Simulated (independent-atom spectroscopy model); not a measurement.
Electron backscattering and penetration of Li₃MnSiCO₇

Material: Li₃MnSiCO₇, density 2.773 g/cm³ (from a DFT-relaxed cell). Monte Carlo simulation with 6000 electron tracks, free-atom Dirac elastic cross sections and the Joy-Luo stopping power; no straggling, secondaries or channelling.

Input settings:

```yaml
task: "sem"
elements: ["Li", "Mn", "Si", "C", "O"]
counts: [3, 1, 1, 1, 7]
density: 2.773   # g/cm^3
beam_energy: [2, 15, 25]   # keV
tilt: 30   # deg
```

Beam tilt 30° from the normal.

```
beam (keV)  backscatter coefficient  mean exit energy / beam energy  depth holding 99 % of tracks (nm)  median deposition depth (nm)  radius holding 90 % of exits (nm)
         2                     0.18                            0.62                                 64                            22                                 40
        15                     0.17                            0.61                               1900                           670                               1200
        25                     0.16                            0.60                               4500                          1600                               3100
```

Run: 0.89 s of CPU time on 1 thread of Intel(R) Xeon(R) Processor @ 2.60GHz (shared host), peak memory 0.87 GiB.
